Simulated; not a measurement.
TiAl:
```
CELL_PARAMETERS angstrom
      2.84931     0.00000     0.00000
     -1.42465     2.46757     0.00000
      0.00000     0.00000     4.61647
ATOMIC_POSITIONS crystal
  Ti 0.00000 0.00000 0.00000
  Al 0.33333 0.66667 0.50000
```

Relaxed with PBEsol. Special points in fractions of this cell's reciprocal vectors: Γ (0.000, 0.000, 0.000); M (0.500, 0.000, 0.000); K (0.333, 0.333, 0.000); A (0.000, 0.000, 0.500); L (0.500, 0.000, 0.500); H (0.333, 0.333, 0.500).

Question: List the band energies nearest the Fermi level at these points for the unnamed program at the PBEsol level (PAW).

Answer: In eV from the Fermi level; about four levels below and three above (degenerate sets whole), none deeper than 8.9 eV; points with the same levels are listed once.

```csv
k,below,above
Γ,-2.30 -1.77,1.31 1.31 2.84 2.84
M,-3.76 -2.82 -1.58 -1.01,2.14 4.08 4.23
K,-1.73 -1.70 -0.56 -0.03,2.00 2.90 4.26
A,-8.08 -5.30 -0.41,1.32 1.32 2.76 2.76
L,-3.72 -2.40 -1.87,0.57 0.99 1.93
H,-2.06 -1.97 -0.67 -0.63,0.00 1.28 3.41
```

Space group P-6m2. The first step of the workflow began from a Materials Project structure, measured or hypothetical; the Crystallography Open Database copy checked does not list it. With Ti and Al taken as one species the cell has the higher symmetry P6_3/mmc, so it may be an ordered model of a mixed-site phase. It is not the phase usual at ambient conditions (space group No. 123). The cell was relaxed with PBEsol under the symmetry of its start; whether a distortion lowers the energy is not shown. No spin polarisation was allowed.

Potentials: the earlier of the program's two PAW sets. The files were generated under PBE; for other functionals the program regenerates the frozen cores, and for LDA and PBEsol the local potential too.
